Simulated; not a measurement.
An input:

Input:
```yaml
crystal:
  lattice:
    - [3.0318227365, 0.0, 0.0]
    - [-1.5159113683, 2.6256355096, 0.0]
    - [0.0, 0.0, 3.2247338473]
  atoms:
    - { symbol: Ti, position: [0.0, 0.0, 0.0] }
    - { symbol: B, position: [0.3333333333, 0.6666666667, 0.5] }
    - { symbol: B, position: [0.6666666667, 0.3333333333, 0.5] }
kpoints:
  mp_grid: { grid: [15, 15, 13] }
  band_path:
    path:
      - [[0.0, 0.0, 0.0], [0.5, 0.0, 0.0], [0.3333333333, 0.3333333333, 0.0], [0.0, 0.0, 0.0], [0.0, 0.0, 0.5], [0.5, 0.0, 0.5], [0.3333333333, 0.3333333333, 0.5], [0.0, 0.0, 0.5]]  # Γ-M-K-Γ-A-L-H-A
      - [[0.5, 0.0, 0.5], [0.5, 0.0, 0.0]]  # L-M
      - [[0.3333333333, 0.3333333333, 0.5], [0.3333333333, 0.3333333333, 0.0]]  # H-K
    npoints: 12
basis: { xc_grid: 2 }
hamiltonian:
  xc: pbe
  pseudopotentials: { kind: paw }
scf:
  n_extra_bands: 8
  convergence: { dr2_threshold: 0.0000000001 }
  occupations: { method: gaussian, width: 0.05 }
checkpoint: { write: metal.run }
output:
  forces: true
  stress: true
  eigenvalues: true
  cutoff_correction: 700 eV
  dos:
    e_range: [-15.0, 12.0]
    de: 0.05
    nscf_kmesh: { grid: [24, 24, 19] }
    projected: { site_lists: { cell: [B, Ti] } }
```

How many symmetry operations and irreducible k-points will the run report?

24 operations, 189 of 2925 k-points.

With a cutoff of 420 eV, how many plane waves at Γ?

503.

It took about 19 core-seconds (a rough figure) on shared server cores.

Space group P6/mmm. The PBE relaxation kept the symmetry of its start; phonons on a q-mesh show no instability. The run is not spin-polarised.

Potentials: the later of the program's two PAW sets.

The program is a plane-wave DFT code.
